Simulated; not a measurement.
AlIr:
```
CELL_PARAMETERS angstrom
      1.41381    -4.77086     0.00000
      1.41381     4.77086     0.00000
      0.00000     0.00000     4.14089
ATOMIC_POSITIONS crystal
  Al 0.58581 0.41419 0.25000
  Ir 0.84889 0.15111 0.25000
  Al 0.41419 0.58581 0.75000
  Ir 0.15111 0.84889 0.75000
```

This is the r²SCAN-relaxed structure.

All from DFT-r²SCAN with PAW potentials, unless another level is named. Predict the density of states at the Fermi level.

0.35 states/eV per atom (mean over ±0.08 eV).

Next, the formation energy from the elements (no fitted shifts)?

-0.70 eV/atom.

Space group Cmcm. The start of the workflow was typed in or built on a structure type; neither database checked (COD, Materials Project) lists it. Its standing as an ambient phase is unchecked. The r²SCAN relaxation kept the symmetry of its start; whether a distortion lowers the energy is not shown. No spin polarisation was allowed. The references are the lowest solids computed at this level, not always the standard phases. Scalar-relativistic: spin–orbit coupling is off unless named, which matters more the heavier the elements.

Potentials: the earlier of the program's two PAW sets. The files were generated under PBE; for other functionals the program regenerates the frozen cores, and for LDA and PBEsol the local potential too.
